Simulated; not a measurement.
**Question.** RuS$_{2}$ in space group Pa-3 (No. 205; Ru on 4a, S on 8c) is relaxed with plane-wave PAW r²SCAN. What lattice parameters of the conventional cell result?

**Answer.** a = 5.632 Å.

**Question.** Give the free coordinates with the occupied sites.

**Answer.** In one choice of origin and axes:

```
atom  site  symmetry       x       y       z
----  ----  --------  ------  ------  ------
Ru      4a      .-3.  0.0000  0.0000  0.0000
S       8c       .3.  0.3879  0.3879  0.3879
```

**Question.** Is it a metal or does it have a gap at this level?

**Answer.** A gap of 0.88 eV, indirect.

The r²SCAN relaxation kept the symmetry of its start. The run is not spin-polarised. Scalar-relativistic: spin–orbit coupling is off unless named, which matters more the heavier the elements.

Potentials: the later of the program's two PAW sets.
